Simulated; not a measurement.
YOF in space group R-3m (No. 166; Y on 6c, O on 6c, F on 6c) at seven volumes, the unnamed program at the HSE06 level (PAW), shape and atoms relaxed at each. One row is withheld.

```csv
V (Å³/atom),P (GPa),gap on the k-mesh (eV)
11.914,16.65,6.83
12.307,?,?
12.699,4.64,6.71
13.092,0.00,6.65
13.485,-3.88,6.59
13.878,-6.92,6.54
14.270,-8.84,6.53
```

Problem. Fit the shown pressures and predict the withheld one.

Solution. P = (3/2)B₀(x^(7/2) − x^(5/2))[1 + (3/4)(B′ − 4)(x − 1)] with x = (V₀/V)^(2/3). Least squares on the six rows gives V₀ = 13.087 Å³/atom, B₀ = 135 GPa, B′ = 5.88. At V = 12.307, x = 1.0418 and P = 9.93 GPa. The run itself gave 10.15 GPa.

Problem. Do the same for the gap.

Solution. A parabola in y = ln(V/V₀) gives E_g = 6.65 + (-1.7)y + (3)y² eV; at y = -0.0615 that is 6.76 eV. The run gave 6.77 eV.

The first step of the workflow began from a Materials Project structure, measured or hypothetical; the Crystallography Open Database files this formula in space group No. 166, but the cells were not matched. Its standing as an ambient phase is unchecked. The cell was relaxed with HSE06 under the symmetry of its start; whether a distortion lowers the energy is not shown. No spin polarisation was allowed. Scalar-relativistic: spin–orbit coupling is off unless named, which matters more the heavier the elements.

Potentials: the later of the program's two PAW sets.
